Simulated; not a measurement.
# La2Si3

The computed numbers are results of r²SCAN, scalar-relativistic (no spin polarisation) in a plane-wave PAW code at 500 eV, 10×10×10 k-mesh, Gaussian smearing of 0.05 eV. The datasets are the program's generated set soft_2.

```xyz
5
Lattice="-2.0095 2.1730 7.2218 2.0095 -2.1730 7.2218 2.0095 2.1730 -7.2218" Properties=species:S:1:pos:R:3 pbc="T T T"
La    0.0000    0.0000    9.0302
La    0.0000    2.1730    5.4309
Si    2.0095    0.0000    6.6271
Si    0.0000    0.0000    2.9836
Si    2.0095    0.0000    4.2955
```

The chain of runs began from a structure of the Materials Project database, expanded in volume; all values here are this work's own. Such entries can be computed or ordered models and not known phases.

The cell has space group Imm2 (read at 0.01 Å). In it the stress is 0.00, 0.01, 0.00, 0.00, 0.00, 0.00 GPa and the largest force component 0.003 eV/Å. Each change below starts from this cell, without further relaxation. Stress is in GPa, positive in compression, in the order xx, yy, zz, yz, xz, xy; energies are counted from the cell above and are free energies with the smearing's entropy, which match forces and stress in a metal.

Task: One atom was moved along a Cartesian axis, and these forces appeared. Which atom, and about how far?
```
atom  Fx (eV/Å)      Fy      Fz
 La1      0.000  -0.007  -0.001
 La2      0.000   0.127  -0.005
 Si3      0.000  -0.155   0.003
 Si4      0.000   0.028   0.000
 Si5      0.000   0.007   0.004
```

Result: Atom 3 (Si) is moved by 0.05 Å along y; the energy changes by 3.9 meV per cell.

Task: What stress follows from an engineering strain of -1 % in yz, atoms carried along?

Result: 0.00, 0.02, 0.00, 0.48, 0.00, 0.00 GPa; the energy changes by 1.9 meV per cell.
```tsv
atom	Fx (eV/Å)	Fy	Fz
La1	0.000	-0.051	-0.002
La2	0.000	0.028	0.002
Si3	0.000	0.051	-0.003
Si4	0.000	-0.004	0.000
Si5	0.000	-0.024	0.003
```
The change of the stress over the strain gives a clamped-atom stiffness of about 48 GPa for this component.
In a harmonic crystal the energy would rise by V(½Cε² − σ₀ε), with σ₀ the stress of the unstrained cell, = 1.9 meV, which matches.

Task: All atoms and the cell are disturbed at random:
```
CELL_PARAMETERS angstrom
-2.02100 2.14781 7.27647
1.98005 -2.19283 7.27862
1.99164 2.16568 -7.29001
ATOMIC_POSITIONS crystal
La 0.62360 0.60654 0.99038
La 0.88057 0.38502 0.50042
Si 0.46771 0.95915 0.51127
Si 0.19115 0.22957 0.00146
Si 0.30097 0.78372 0.49647
```
Give the energy change, the stress and the forces.

Result: 199.7 meV per cell; stress 3.22, 0.86, -0.24, 0.16, 1.52, 0.65 GPa.
```
atom  Fx (eV/Å)      Fy      Fz
 La1      0.321  -0.224   0.510
 La2     -0.041   0.195  -0.572
 Si3     -0.069  -0.203  -0.192
 Si4     -1.445   0.176  -0.607
 Si5      1.235   0.055   0.861
```

For elements this heavy, spin–orbit coupling would shift levels and gaps; it isn't included here.

Time and hardware: 4 timed runs behind this (r2SCAN single point; inputs of 5 atoms) took 80 s to 2.5 min of wall time each, on 4 threads of Intel Xeon Platinum 8259CL (Skylake/Cascade Lake). Launch command: `dft run input.yaml --threads 4 --pin off --max-ram 8192MiB --backend cpu --events-out ev --progress --plain --runs-dir out`. The hosts were shared, and the program was a development build.
